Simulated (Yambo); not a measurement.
Yambo run on a free-standing CuI monolayer (symmetry P-3m1, slab cell 16.8 Å high). The wavefunctions are PBEsol (Quantum ESPRESSO, PseudoDojo norm-conserving, 92 Ry, no spin-orbit coupling) ones on a 6×6×1 mesh (26 occupied bands); a = 4.065 Å, b = 4.065 Å, c = 16.800 Å, α = 90.00°, β = 90.00°, γ = 120.00°.

Yambo input:

```
rim_cut
gw0
dyson
el_el_corr
HF_and_locXC
ppa
em1d
rim_w
RandQpts= 1000000
RandGvec= 2 Ry
CUTGeo= "slab z"
EXXRLvcs= 92 Ry
VXCRLvcs= 368 Ry
Chimod= "HARTREE"
% BndsRnXp
 9 | 67 |
%
NGsBlkXp= 6 Ry
% LongDrXp
 1.0 | 1.0 | 0.0 |
%
RandGvecW= 847 mRy
PPAPntXp= 27.2114 eV
% GbndRnge
 1 | 130 |
%
GTermKind= "BG"
DysSolver= "n"
ExtendOut
% QPkrange
 1 | 1 | 26 | 27 |
%
```

k points by index: 1 = Γ.

Table of the .qp output:

```
#    K-point    Band    Eo [eV]    E [eV]    E-Eo [eV]    Vxc [eV]    Vnlxc [eV]    Sc|Eo [eV]    Sc|E [eV]    dSc/dw|Eo [eV]    Re(Z)    Im(Z)
#
    1    26    0.000000    -0.800868    -0.800868    -20.56018    -25.05960    3.424402    3.698555    -9.311337    0.745043    -0.002757
    1    27    2.126071    3.137607    1.011536    -9.610668    -5.663341    -2.694939    -2.935791    -6.477413    0.807720    -0.002508
```
(The two width columns are left out.) Convergence of these settings isn't established.

Geometry relaxed with PBEsol.

This is a model layer cut from the bulk structure; whether it is stable on its own was not checked.
